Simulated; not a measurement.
MnN (zinc blende), relaxed and computed with several functionals (plane waves, PAW).

```csv
functional,a (Å),gap (eV),B₀ by P(V) fit (GPa)
PBEsol,4.202,none,296
LDA,4.168,none,316
HSE06,4.220,0.40,263
```

Zinc-blende MnN is a hypothetical polymorph here: MnN is known as a tetragonally distorted rock salt with antiferromagnetic order. All cells were relaxed under the symmetry of their starts (and spin orders); stability against distortions was not tested throughout. All three rows ran without spin polarisation. Magnetic states weren't tried and may lie lower, so the lattice constants, bulk moduli and the HSE06 gap belong to the non-magnetic state only.

Potentials: the later of the program's two PAW sets.

The program is a plane-wave DFT code.
